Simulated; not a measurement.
Al (space group P6_3/mmc)

```xyz
4
Lattice="2.8294 0.0000 0.0000 -1.4147 2.4503 0.0000 0.0000 0.0000 9.3691" Properties=species:S:1:pos:R:3 pbc="T T T"
Al     0.0000     0.0000     0.0000
Al     0.0000     0.0000     4.6845
Al     0.0000     1.6335     2.3423
Al     1.4147     0.8168     7.0268
```

Equation-of-state scan: isotropic scaling of the cell above, V₀ being its volume. Symmetry pins the atoms to their sites.

These are PBEsol (plane waves to 420 eV, PAW, scalar-relativistic) values and carry that method's errors. k mesh 19×19×5 (Γ-centred), Fermi-Dirac smearing 0.05 eV. Energies are smeared free energies. Stress and pressure are positive under compression. With the shape held, the modulus is that of even scaling; a crystal free to change shape is softer. Al was relaxed with its symmetry unable to fall. This structure of Al comes from the Materials Project and wasn't matched to a measured cell, so whether it has been observed is unchecked; the measured ambient cells at hand have space group No. 225. The zero of ΔE is the relaxed starting cell. The last digit holds for this mesh only.

| V (Å³/atom) | ΔE (meV/atom) |
|---|---|
| 13.641 | withheld |
| 14.290 | 75.1 |
| 14.940 | 30.8 |
| 15.589 | 7.1 |
| 16.239 | 0.0 |
| 16.888 | 6.1 |
| 17.538 | 22.9 |
| 18.187 | 48.1 |
| 18.837 | 80.1 |

**Question.** Fit a third-order Birch-Murnaghan form (E₀, V₀, B₀, B₀′ free) to the given rows and predict ΔE at V = 13.641.

**Answer.** Least squares on the 8 given rows: ΔE = E₀ + (9V₀B₀/16)·y²·[2 + (B₀′ − 4)y], y = (V₀/V)^(2/3) − 1, with V₀ = 16.239 Å³/atom, B₀ = 81.25 GPa (160.2 GPa = 1 eV/Å³; the term in eV is multiplied by 1000), B₀′ = 4.54, E₀ = 0.01 meV/atom; root-mean-square residual 0.03 meV/atom. At 13.641 the fit gives 145.4 meV/atom; the calculation gives 144.9 meV/atom, so the extrapolation is off by 0.5 (+0.3 %). For the pressure the fit gives 21.1 GPa against the computed 20.9 GPa.

(A scan under strain: stresses follow from slopes of the energy per volume, elastic moduli from its curvatures.)
